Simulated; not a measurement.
Cl (molecular I2 type), relaxed and computed with several functionals (plane waves, PAW).

```tsv
functional	a (Å)	c (Å)	V (Å³/atom)	gap (eV)
PBE	7.984	8.337	35.71	2.30
PBE+D3(BJ)	6.597	8.095	27.17	2.19
LDA	6.187	7.793	22.38	1.86
PBEsol	…	…	…	…
r²SCAN+D4	6.370	8.192	26.58	2.62
r²SCAN	6.540	8.277	27.95	2.64
```

Q: Fill in the missing entries.

A: 
- PBEsol, a (Å): 6.943
- PBEsol, c (Å): 8.005
- PBEsol, V (Å³/atom): 26.95
- PBEsol, gap (eV): 2.02

Relaxed far from the usual cell of the phase: Cl, molecular I2 type with PBE; Cl, molecular I2 type with LDA. Gas or liquid at ambient conditions: Cl, molecular I2 type. Weakly bound layers, chains or molecules computed without a dispersion correction, so cells and soft constants are ill determined: Cl, molecular I2 type with PBE; Cl, molecular I2 type with LDA; Cl, molecular I2 type with PBEsol; Cl, molecular I2 type with r²SCAN. All cells were relaxed under the symmetry of their starts (and spin orders); stability against distortions was not tested throughout.

Potentials: the later of the program's two PAW sets.

The program is a plane-wave DFT code.
